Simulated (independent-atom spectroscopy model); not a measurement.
X-ray reflectivity of In₂O₃ / MgO

Simulated: specular X-ray reflectivity by Parratt recursion with Névot-Croce roughness and Henke factors; no beam divergence or background; θ is the grazing angle of incidence, not 2θ. Photon energy 8047.8 eV; layers from the top.

```tsv
layer	density (g/cm³)	thickness (nm)	roughness of its top (nm)
In₂O₃	7.14	30.2	0.73
MgO	3.58	substrate	0.72
```

| θ (°) | log₁₀ R |
| --- | --- |
| 0.08 | -0.02 |
| 0.11 | -0.02 |
| 0.14 | -0.03 |
| 0.17 | -0.04 |
| 0.2 | -0.05 |
| 0.23 | -0.06 |
| 0.26 | -0.07 |
| 0.29 | -0.10 |
| 0.32 | -0.13 |
| 0.35 | -0.22 |
| 0.38 | -0.59 |
| 0.41 | -0.85 |
| 0.44 | -1.07 |
| 0.47 | -1.61 |
| 0.5 | -1.41 |
| 0.53 | -1.52 |
| 0.56 | -2.05 |
| 0.59 | -2.08 |
| 0.62 | -1.88 |
| 0.65 | -2.07 |
| 0.68 | -2.59 |
| 0.71 | -2.57 |
| 0.74 | -2.33 |
| 0.77 | -2.44 |
| 0.8 | -2.91 |
| 0.83 | -3.11 |
| 0.86 | -2.78 |
| 0.89 | -2.76 |
| 0.92 | -3.08 |
| 0.95 | -3.58 |
| 0.98 | -3.30 |
| 1.01 | -3.11 |
| 1.04 | -3.25 |
| 1.07 | -3.73 |
| 1.1 | -3.91 |
| 1.13 | -3.55 |
| 1.16 | -3.49 |
| 1.19 | -3.77 |
| 1.22 | -4.31 |
| 1.25 | -4.12 |
| 1.28 | -3.85 |
| 1.31 | -3.91 |
| 1.34 | -4.30 |
| 1.37 | -4.74 |
| 1.4 | -4.37 |
| 1.43 | -4.20 |
| 1.46 | -4.35 |
| 1.49 | -4.85 |
| 1.52 | -5.04 |
| 1.55 | -4.65 |

The reflectivity stays below one half from 0.38° on. Away from its ends the grid shows 9 minima deeper than 0.02 in log₁₀ R, and log₁₀ R is -4.7 at 1.55°.
